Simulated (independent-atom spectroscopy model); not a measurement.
## X-ray reflectivity of Zr / Si

Calculated: specular X-ray reflectivity by Parratt recursion with Névot-Croce roughness and Henke factors; no beam divergence or background; θ is the grazing angle of incidence, not 2θ. Photon energy 10000 eV; layers from the top.

```
layer  density (g/cm³)  thickness (nm)  roughness of its top (nm)
   Zr             6.25            13.9                        0.2
   Si             2.33       substrate                       0.25
```

| θ (°) | log₁₀ R |
| --- | --- |
| 0.1 | -0.01 |
| 0.15 | -0.02 |
| 0.2 | -0.05 |
| 0.25 | -0.15 |
| 0.3 | -0.47 |
| 0.35 | -1.51 |
| 0.4 | -1.83 |
| 0.45 | -1.56 |
| 0.5 | -1.83 |
| 0.55 | -2.58 |
| 0.6 | -2.92 |
| 0.65 | -2.43 |
| 0.7 | -2.43 |
| 0.75 | -2.79 |
| 0.8 | -3.61 |
| 0.85 | -3.36 |
| 0.9 | -3.00 |
| 0.95 | -3.03 |
| 1 | -3.41 |
| 1.05 | -4.20 |
| 1.1 | -3.79 |
| 1.15 | -3.45 |
| 1.2 | -3.49 |
| 1.25 | -3.86 |
| 1.3 | -4.61 |
| 1.35 | -4.18 |
| 1.4 | -3.84 |
| 1.45 | -3.87 |
| 1.5 | -4.22 |
| 1.55 | -4.93 |
| 1.6 | -4.53 |
| 1.65 | -4.19 |
| 1.7 | -4.19 |
| 1.75 | -4.52 |
| 1.8 | -5.20 |
| 1.85 | -4.87 |
| 1.9 | -4.50 |
| 1.95 | -4.49 |
| 2 | -4.79 |
| 2.05 | -5.43 |
| 2.1 | -5.18 |
| 2.15 | -4.80 |
| 2.2 | -4.76 |
| 2.25 | -5.03 |
| 2.3 | -5.63 |
| 2.35 | -5.48 |
| 2.4 | -5.08 |
| 2.45 | -5.02 |
| 2.5 | -5.25 |
| 2.55 | -5.81 |

The reflectivity stays below one half from 0.3° on. Away from its ends the grid shows 9 minima deeper than 0.02 in log₁₀ R, and log₁₀ R is -5.8 at 2.55°.
